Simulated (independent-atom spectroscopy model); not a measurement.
**Microprobe k-ratios of K₂MnTlF₆**

Material: K₂MnTlF₆, density 3.987 g/cm³ (from a DFT-relaxed cell). Simulated microprobe data: single-scattering Monte Carlo (8000 tracks, Dirac elastic cross sections, Joy-Luo stopping), k-ratios against notional pure-element standards, absorption on the way out, no fluorescence or Coster-Kronig feeding. H to Be give no line. Absorption of lines under 1 keV comes from tables that are poor there, so their k-ratios are uncertain by tens of per cent; lines near an edge of the matrix are ill-defined too.

Beam 10 keV at normal incidence, take-off angle 40°.

```tsv
line	mass share (%)	k-ratio	k / mass fraction	escaping fraction	mean depth (nm)
K Kα	17.3	0.180	1.04	0.90	200
Mn Kα	12.2	0.125	1.03	0.98	140
Tl Mα	45.3	0.357	0.79	0.90	220
F Kα	25.2	0.143	0.57	0.40	250
```

Run: 0.41 s of CPU time on 1 thread of Intel(R) Xeon(R) Processor @ 2.60GHz (shared host), peak memory 0.87 GiB. The time includes the standards where they had not yet been cached.
